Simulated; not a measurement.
Relaxed candidate structures of GaCo:

A. Immm (No. 71), oI4; a = 2.711 Å, b = 3.970 Å, c = 4.755 Å, α = β = γ = 90.00°; Ga 2d (0.000, 0.500, 0.000); Co 2b (0.500, 0.000, 0.000); ferromagnetic

B. Pm-3m (No. 221), cP2, CsCl type; a = b = c = 2.840 Å, α = β = γ = 90.00°; Ga 1b (0.500, 0.500, 0.500); Co 1a (0.000, 0.000, 0.000); non-magnetic

Q: Order them by energy per atom (lowest first) at the level PBEsol (plane waves to 420 eV, PAW, scalar-relativistic).

A: B (reference, the lowest of the structures calculated here), A (+0.43 eV/atom)

Each run could gain symmetry but not lose that of its start, so entries can be saddle points. From databases, or of a type measured for this composition: Pm-3m, cP2, CsCl type, non-magnetic; the others are generated cells (placed on structure types, drawn at random, substituted or restacked) that were not matched to a known phase here. Each structure is listed in the lowest spin state found for it. Static energies at zero pressure. Each cell has its own k-point mesh; energy differences are given only to the digits this allows. Spin states reached: ferromagnetic, non-magnetic; non-magnetic ones ran without spin or lost their moments; spin orders were not searched systematically.
